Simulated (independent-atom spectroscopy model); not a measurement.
# Electron backscattering and penetration of Rb₂V₄O₉

Material: Rb₂V₄O₉, density 3.627 g/cm³ (from a DFT-relaxed cell). Monte Carlo simulation with 6000 electron tracks, free-atom Dirac elastic cross sections and the Joy-Luo stopping power; no straggling, secondaries or channelling.

Input settings:

```yaml
task: "sem"
elements: ["Rb", "V", "O"]
counts: [2, 4, 9]
density: 3.627   # g/cm^3
beam_energy: [3, 10, 20]   # keV
tilt: 70   # deg
```

Beam tilt 70° from the normal.

```csv
beam (keV),backscatter coefficient,mean exit energy / beam energy,depth holding 99 % of tracks (nm),median deposition depth (nm),radius holding 90 % of exits (nm)
3,0.52,0.75,93,21,67
10,0.54,0.78,660,170,460
20,0.55,0.80,2100,540,1400
```

Run: 0.88 s of CPU time on 1 thread of Intel(R) Xeon(R) Processor @ 2.60GHz (shared host), peak memory 0.87 GiB.
